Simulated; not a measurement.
SrMoO4 (space group I4_1/a)

```
CELL_PARAMETERS angstrom
     -2.70565     2.70565     5.99177
      2.70565    -2.70565     5.99177
      2.70565     2.70565    -5.99177
ATOMIC_POSITIONS crystal
  Sr 0.00000 0.00000 0.00000
  Sr 0.75000 0.25000 0.50000
  Mo 0.50000 0.50000 0.00000
  Mo 0.25000 0.75000 0.50000
  O  0.30638 0.90474 0.87420
  O  0.44362 0.34526 0.62580
  O  0.03054 0.43218 0.12580
  O  0.71946 0.81782 0.37420
  O  0.56782 0.69362 0.59836
  O  0.18218 0.55638 0.90164
  O  0.09526 0.96946 0.40164
  O  0.65474 0.28054 0.09836
```

The slice is a (001) plane (indices of the conventional cell) through the point (0.568, 0.694, 0.598) (fractional), spanned by u = [101] and v = [011] in vectors of this cell: u (5.41 Å) and v (5.41 Å, at 90° to u). It covers one period; positions are fractions (u, v).

Calculation: r2SCAN (plane waves to 500 eV, PAW, scalar-relativistic). k mesh 7×7×7. Near the nuclei the fields are pseudised (PAW); where an atom keeps semicore shells as valence, they peak there. SrMoO4 is run without spin polarisation. SrMoO4 was relaxed with its symmetry unable to fall. The relaxation of SrMoO4 began in C2/c and ended in this group.

Three fields on this plane, each scaled to ten steps between its own extremes (0 low, 9 high; the total valence density on a logarithmic scale, the potential cut 8 eV below its top; x marks points blanked near nuclei; v = 0 in the bottom row):

Map A
```
|xxx842000122223468xx|
|xx96410112333223469x|
|88643222344443223468|
|55433333455543211234|
|23345655455543210112|
|22356776555443100011|
|33467887543332100112|
|44467876532211000134|
|55556665422210001245|
|55444544334332111245|
|55432233466664311245|
|4332112468xx97532234|
|321001358xxxx9643222|
|211001369xxxxx754322|
|321001369xxxxx865443|
|554211258xxxx9877656|
|8864212468xx98787778|
|xx96311245677677889x|
|xxx742002344455679xx|
|xxx852000122334579xx|
```

Map B
```
|xxx788888998754444xx|
|xx37777788998877773x|
|66766556789999889987|
|88653223578899999999|
|87520000367899999999|
|86300000157899999999|
|86200000047899999999|
|86300000047899999999|
|86410000257999999999|
|87531002468999999999|
|88754345677899999999|
|9887666775xx47888889|
|998887885xxxx3665678|
|899988980xxxxx222357|
|899999980xxxxx000036|
|799999996xxxx0000015|
|5789999986xx00000003|
|xx48999999753000000x|
|xxx799999987400000xx|
|xxx699999997530001xx|
```

Map C
```
|xxx961000000000048xx|
|xx97200001211000379x|
|99720000034431001579|
|53100100035652000135|
|00003531015653100000|
|00026873003543100000|
|00037985101221000011|
|31026885100000000134|
|52003663000000000245|
|64101220001210000146|
|54100000157874100035|
|3310000279xx98410012|
|000000179xxxx9620000|
|000000389xxxxx620000|
|100000389xxxxx410000|
|554100179xxxx7311114|
|9985100489xx84222148|
|xx98300147774112238x|
|xxx960001222100126xx|
|xxx961000000000038xx|
```

### Question
Assign the maps to these fields: electron localisation function (ELF); valence electron density; electrostatic potential energy of an electron, from the cell's mean.

### Answer
A is the valence electron density; B is the electrostatic potential energy of an electron, from the cell's mean; C is the electron localisation function (ELF).
